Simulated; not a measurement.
# ScAl2 and its competing phases

Method: DFT PBE, scalar-relativistic, plane waves, PAW. Settings: cutoff 420 eV, Γ-centred meshes spaced at most about 0.3 Å⁻¹, and about 0.25 Å⁻¹ or finer for metals (2π included), Gaussian smearing. Spin is collinear in cells that carry moments; the others ran without spin or lost their moments.

Formation energies are uncorrected and refer to the elements' standard structures at the same level.

Temperature and zero-point effects are left out. The magnetic state reached may not be the lowest.

The competitors are the elements and 5 reference phases of this chemical system (from databases or known types: Sc2Al, Sc3Al, ScAl, ScAl2, ScAl3), relaxed at the same level; other known phases may be missing.

The candidate was reached from: Sc and Al ordered on fcc sites.

```
Sc Al
1.0
    -1.57809    1.57809    5.59615
     1.57809   -1.57809    5.59615
     1.57809    1.57809   -5.59615
Sc Al
1 2
Direct
  0.50000 0.50000 0.00000
  0.82295 0.82295 0.00000
  0.17705 0.17705 0.00000
```

Q: Is it stable, and against what?

A: Not the lowest form: another structure of the same formula lies lower. Its formation energy is -0.255 eV/atom. The lowest competing phase at this composition is this:

| phase | space group | source | share of atoms | ΔE_f (eV/atom) |
| --- | --- | --- | --- | --- |
| ScAl2 | Fd-3m (No. 227) | Materials Project | 1.0000 | -0.483 |

The candidate lies 0.23 eV/atom above this phase. The candidate matches no cell in the subsets of the Crystallography Open Database and the Materials Project at hand. A phase this far over the hull is unlikely to be made. It carries parallel moments up to 0.2 μB.
